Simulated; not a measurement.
## How far is this Nb2Te6Mo from the hull?

All numbers below come from DFT PBE, scalar-relativistic, plane waves, PAW. All cells share a 420 eV cutoff and Γ-centred k meshes spaced at most about 0.3 Å⁻¹ (about 0.25 or finer for metals, 2π included). No spin polarisation.

The zero of energy is the elements' standard structures at the same level; no fitted shifts are applied.

These are static total energies at zero pressure. Weakly bound directions are ill-defined at this level, which has no dispersion term (Nb2Te6Mo P-31m, Te2Mo P6_3/mmc, NbTe2 C2/m). These runs have no spin–orbit coupling, which can matter for Te. The reference form of Te is held partly by dispersion forces, which this level lacks.

The competitors are the elements and 10 reference phases of this chemical system (from databases or known types, among them Nb2Te3, Nb3Te, Nb3Te4, Nb5Te4, NbTe, NbTe2, NbTe4, Te2Mo), relaxed at the same level; other known phases may be missing.

The candidate was reached from: Nb/Mo ordered on a cell of NbTe2.

```
Nb Te Mo
1.0
     6.26771    0.00000    0.00000
    -3.13385    5.42799    0.00000
     0.00000    0.00000    7.83938
Nb Te Mo
2 6 1
Direct
  0.33333 0.66667 0.00000
  0.66667 0.33333 0.00000
  0.67094 0.00000 0.76398
  0.32906 0.32906 0.76398
  0.00000 0.67094 0.76398
  0.32906 0.00000 0.23602
  0.00000 0.32906 0.23602
  0.67094 0.67094 0.23602
  0.00000 0.00000 0.00000
```

Problem. Into what would it decompose?

Solution. Its formation energy is -0.324 eV/atom. The lowest competing mixture at this composition is this:

```csv
phase,space group,source,share of atoms,ΔE_f (eV/atom)
Te2Mo,P6_3/mmc (No. 194),Materials Project,0.3333,-0.267
NbTe2,C2/m (No. 12),COD,0.6667,-0.462
```

The mixture lies at -0.397 eV/atom, and the candidate lies 73 meV/atom above it. The candidate matches no cell in the subsets of the Crystallography Open Database and the Materials Project at hand. It is metastable at best. Whether it is a true minimum wasn't tested by phonons.
